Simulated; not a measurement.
Formation energies at 0 K from plane-wave PAW r²SCAN, against the elements in the same set-up, with no fitted corrections:

```json
[
 {"phase": "Nb3Ru, Fm-3m (Nb on 8c, Nb on 4b, Ru on 4a)", "ΔH_f (eV/atom)": "-0.234"},
 {"phase": "NbRu, L1₀ or tetragonal B2", "ΔH_f (eV/atom)": "-0.232"},
 {"phase": "NbRu3, Cu3Au type", "ΔH_f (eV/atom)": "-0.153"}
]
```

Question: Is NbRu3, Cu3Au type stable against these phases and the elements?

Answer: The lowest competing mixture is 0.50 NbRu + 0.50 Ru (fractions of atoms) at -0.116 eV/atom, so it lies 37 meV/atom below it and is stable within this set. The full set behind this holds at least three quarters of the ordered compounds of these elements in the selection from the Crystallography Open Database that was checked; others could change the result.

Standing as an ambient phase not checked: NbRu3, Cu3Au type; Nb3Ru, Fm-3m (Nb on 8c, Nb on 4b, Ru on 4a); NbRu, L1₀ or tetragonal B2. Perhaps ordered models of mixed-site phases: Nb3Ru, Fm-3m (Nb on 8c, Nb on 4b, Ru on 4a). All cells were relaxed under the symmetry of their starts (and spin orders); stability against distortions was not tested throughout. Rows with no word on spin ran without spin polarisation. Scalar-relativistic: spin–orbit coupling is off unless named, which matters more the heavier the elements.

Potentials: the later of the program's two PAW sets.

Formation energies count from the lowest solids of the elements computed at the same level, not from gases.
